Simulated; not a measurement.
**Decision note: Single-layer antireflection coatings**

A quarter-wave layer cancels reflection when its index is the square root of the substrate's. The yardstick is GaN. The reference is the substrate, in air, at normal incidence and 1064 nm. Its own row shows the bare surface.

Methods, by column: ε∞: PBEsol, linear response, mean over directions (which differ by under 30 %); gap: HSE06, on its own or a semilocal cell. Cells of the HSE06 gaps: the PBEsol cell for CaF2, Mg4Te3S (Pmm2, oP8); the r²SCAN cell for CsCl, GaN.

Runs started from generated or typed cells of the structure named: CaF2; CsCl (for some of its values); GaN. No claim is made that these are known or stable phases: Mg4Te3S (Pmm2, oP8). Spin–orbit coupling is left out unless named; in separate runs it moves the gap by CsCl −0.06 eV (r²SCAN), Mg4Te3S (Pmm2, oP8) −0.09 eV (PBEsol); it moves the gap of GaN by under 0.05 eV.

Working rules: n = √ε∞; thickness = λ/4n; R = ((n_s − n²)/(n_s + n²))², n_s the substrate's index.

CaF2 (fluorite) has ε∞ 2.32, gap 9.52 eV. That gives n = √2.32 = 1.523; quarter wave: 1064/(4 × 1.523) = 175 nm; R = 100 × ((2.429 − 1.523²)/(2.429 + 1.523²))² = 0.05 %.

CsCl (CsCl type) has ε∞ 2.98, gap 6.53 eV. That gives n = √2.98 = 1.726; quarter wave: 1064/(4 × 1.726) = 154 nm; R = 100 × ((2.429 − 1.726²)/(2.429 + 1.726²))² = 1.0 %.

GaN (wurtzite), the reference, has ε∞ 5.90, gap 3.20 eV. That gives n = √5.90 = 2.429; quarter wave: 1064/(4 × 2.429) = 110 nm; R = 100 × ((2.429 − 2.429²)/(2.429 + 2.429²))² = 17 %.

Mg4Te3S (Pmm2, oP8) has ε∞ 5.40, gap 2.65 eV. By the same steps, n 2.324, quarter wave 114 nm, reflectance 14 %.

By reflectance (lowest first): CaF2 (0.05 ± 0.24) ≈ CsCl (1.0 ± 1.0), Mg4Te3S (Pmm2, oP8) (14 ± 3.2). The ± follows from allowances picked for this note (ε∞ 10 %, 0.075 % on the figure itself), carried to first order and added in quadrature, each row's own inputs moving alone; ≈ joins neighbours closer than their two ± added in quadrature.

Pareto front for low reflectance and high gap: CaF2 (0.05, 9.52).

The ideal index is √2.429 = 1.56.

Decision: CaF2, CsCl cannot be told apart by reflectance and share first place, and CaF2 is on the front as well. This holds for the figure and assumptions above, and the caveats below decide whether it survives in a device.

ε∞ is the long-wavelength electronic value; dispersion raises indices towards the gap. Anisotropic crystals enter by their mean, and deposited films are often less dense. Where several phases of a formula are at hand, those over 0.1 eV/atom above the lowest were not drawn (by r²SCAN where it compared them, else by the largest value; a layered or molecular lowest phase counts only with a dispersion term); other phases could lie lower still. Crystals of Pb, Bi, Tl or Hg, those whose gap spin–orbit coupling moves by over 0.3 eV, and those of Te, I or Sb with no such test at hand were not drawn. Rows are a sample, mostly of low-index crystals, kept where two or more cut the reflection markedly; agreement with measurement did not enter. Limits of the draw: gap over 0.6 eV, ε∞ under 5.5 but for familiar substrates; for ε, a gap over 0.5 eV at its level, values under 300, no layered crystals; no unfamiliar magnets, and cubic perovskites only if shown or known to be stable. As a rule kept out of such tables: 4f compounds, open-shell compounds run without a Hubbard term, cells found unstable in the tests at hand, cells close to a higher symmetry, and runs set to a pressure or over 12 % in volume from the crystal's fullest run.
